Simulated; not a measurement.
Input and command of a calculation (plane waves; scalar-relativistic PAW potentials unless the input names others):

```yaml
crystal:
  lattice:
    - [3.5774845069, 0.0, 0.0]
    - [0.0, 3.5774845069, 0.0]
    - [0.0, 0.0, 4.5184987505]
  atoms:
    - { symbol: Na, position: [0.5, 0.5, 0.5] }
    - { symbol: Tl, position: [0.0, 0.0, 0.0] }
basis:
  ecutwfc: 420
kpoints:
  mp_grid: { grid: [16, 16, 12] }
hamiltonian:
  xc: pbe
scf:
  occupations: { method: fermi_dirac, width: 0.3 }
  n_extra_bands: 0
  max_iter: 80
output:
  forces: true
  eigenvalues: true
  stress: true
```

```bash
dft run input.yaml --threads 1 --pin off --max-ram 2560MiB --backend cpu --events-out ev --progress --plain --runs-dir out
```

Task: What will the program do with this input?

Result: The program refuses it, because of too few bands (scf.n_extra_bands: not typed → 0). Also changed, but not at fault: scf.occupations: {"method": "gaussian", "width": 0.1} → {"method": "fermi_dirac", "width": 0.3}. With the sound run's settings it is accepted.

Abridged log:
```
Error: inconsistent input (scf.n_extra_bands, scf.occupations.method): n_bands = 11 leaves no empty band above the 11 bands per channel that the deck's 22 electrons occupy, and the occupations search for the Fermi level (a smearing at a finite width, or tetrahedra): a level found among occupied bands alone can fill a metal as an insulator; raise scf.n_extra_bands until at least 12 bands are solved (omitted, it auto-derives to 16) (see scf.n_extra_bands in the input reference)
```